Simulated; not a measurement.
The calculation used an electronic-structure code, DFT PBEsol, scalar-relativistic, plane waves, PAW.

Cutoff 420 eV; k points 9×9×8 on the computed 4-atom cell (Γ-centred); Gaussian smearing, width 0.10 eV; no spin polarisation.

```xyz
4
Lattice="4.5165 0.0000 0.0000 -2.2583 3.9114 0.0000 0.0000 0.0000 5.5320" Properties=species:S:1:pos:R:3 pbc="T T T"
Sb    0.0000    2.6076    2.6619
Bi    0.0000    0.0000    0.1181
Pt    2.2583    1.3038    4.2006
Pt    2.2583    1.3038    1.3175
```

(1) Is this geometry at equilibrium? Which atom feels the largest force?

(2) Give all forces and the stress.

Spin–orbit coupling is left out, which can shift energies with elements as heavy as these.

Results:

(1) It isn't. Atom 4 (Pt) feels (0.00, 0.00, 1.46) eV/Å, 1.462 eV/Å in size.

(2)
```csv
atom,Fx,Fy,Fz
Sb1,0.000,0.000,0.485
Bi2,0.000,0.000,-0.690
Pt3,0.000,0.000,-1.257
Pt4,0.000,0.000,1.462
```
Stress (GPa, compression positive):
```
-11.31   0.00   0.00
  0.00 -11.31   0.00
  0.00   0.00  -7.80
```

The PBEsol single point behind this (4 atoms in its input) took 32 s of wall time on one thread (processor not recorded). The program was a development build.
